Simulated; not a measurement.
An input:

Input:
```yaml
crystal:
  lattice:
    - [3.4160419684, 0.0, 0.0]
    - [-1.7080209842, 2.958379125, 0.0]
    - [0.0, 0.0, 6.5828699973]
  atoms:
    - { symbol: Ti, position: [0.0, 0.0, 0.0] }
    - { symbol: S, position: [0.3333333333, 0.6666666667, 0.2154657442] }
    - { symbol: S, position: [0.6666666667, 0.3333333333, 0.7845342558] }
kpoints:
  mp_grid: { grid: [14, 14, 6] }
  band_path:
    path:
      - [[0.0, 0.0, 0.0], [0.5, 0.0, 0.0], [0.3333333333, 0.3333333333, 0.0], [0.0, 0.0, 0.0], [0.0, 0.0, 0.5], [0.5, 0.0, 0.5], [0.3333333333, 0.3333333333, 0.5], [0.0, 0.0, 0.5]]  # Γ-M-K-Γ-A-L-H-A
      - [[0.5, 0.0, 0.5], [0.5, 0.0, 0.0]]  # L-M
      - [[0.3333333333, 0.3333333333, 0.5], [0.3333333333, 0.3333333333, 0.0]]  # H-K
    npoints: 12
basis: { xc_grid: 2 }
hamiltonian:
  xc: pbe
  pseudopotentials: { kind: paw }
scf:
  n_extra_bands: 8
  convergence: { dr2_threshold: 0.0000000001 }
  occupations: { method: gaussian, width: 0.05 }
checkpoint: { write: metal.run }
output:
  forces: true
  stress: true
  eigenvalues: true
  cutoff_correction: 700 eV
  dos:
    e_range: [-15.0, 12.0]
    de: 0.05
    nscf_kmesh: { grid: [21, 21, 10] }
    projected: { site_lists: { cell: [S, Ti] } }
```

Q: How many symmetry operations and irreducible k-points will the run report?

A: 12 operations, 128 of 1176 k-points.

Q: With a cutoff of 420 eV, how many plane waves at Γ?

A: 1319.

It took about 40 core-seconds (a rough figure) on shared server cores.

Space group P-3m1 (CdI2 type). The PBE relaxation kept the symmetry of its start. No spin polarisation was allowed. The volume lies over 15 % above that of the usual cell of this phase: another minimum, or an error of the functional. A crystal of weakly bound layers computed without a dispersion correction: the cell and the soft elastic constants depend strongly on that. A small band overlap can be real or an error of a semilocal functional.

Potentials: the later of the program's two PAW sets.

The program is a plane-wave DFT code.
